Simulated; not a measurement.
This cell of CaCrF₆ (space group R-3m) is off equilibrium:

```xyz
8
Lattice="2.8713 1.6577 4.8077 -2.8713 1.6577 4.8077 0.0000 -3.3155 4.8077" Properties=species:S:1:pos:R:3 pbc="T T T"
Ca     0.0000     0.0000     7.2115
Cr     0.0000     0.0000     0.0000
F     -1.5819    -0.9136     8.5553
F      1.5819     0.9136     5.8677
F      1.5822    -0.9132     8.5553
F     -1.5822     0.9132     5.8677
F      0.0002    -1.8268     5.8677
F     -0.0002     1.8268     8.5553
```

Calculation: PBEsol (plane waves to 420 eV, PAW, scalar-relativistic). k mesh 10×10×10 (Γ-centred), Fermi-Dirac smearing 0.05 eV. Energies are smeared free energies. Compression counts positive. The relaxing atoms change the space group within the scan (R-3m at V/V₀ = 1.080), so nothing is fitted. At this level relaxed CaCrF6 is a half-metal: the spin-up bands cross the Fermi level, and the spin-down bands have a gap there. CaCrF6 is run spin-polarised and with no Hubbard U. CaCrF6 was relaxed with its symmetry unable to fall. Relaxed CaCrF6 ends ferromagnetic. The relaxation of CaCrF6 began in P-1 and ended in R-3. The relaxed cell of CaCrF6 is 12 % larger than its starting cell; the method has no dispersion term. The magnetic order is the one the run started from; other orders were not tried.

Task: Give the stress tensor in GPa and the pressure.

Result: 
```
   -1.4      0.0      0.0
    0.0     -1.4      0.0
    0.0      0.0     -2.0
```
The pressure, a third of the trace, is -1.6 GPa.

Task: It is the relaxed cell scaled evenly to V/V₀ = 1.080, atoms relaxed where free. What is its energy relative to the relaxed cell?

Result: 3 meV/atom.

(A scan under strain: stresses follow from slopes of the energy per volume, elastic moduli from its curvatures.)
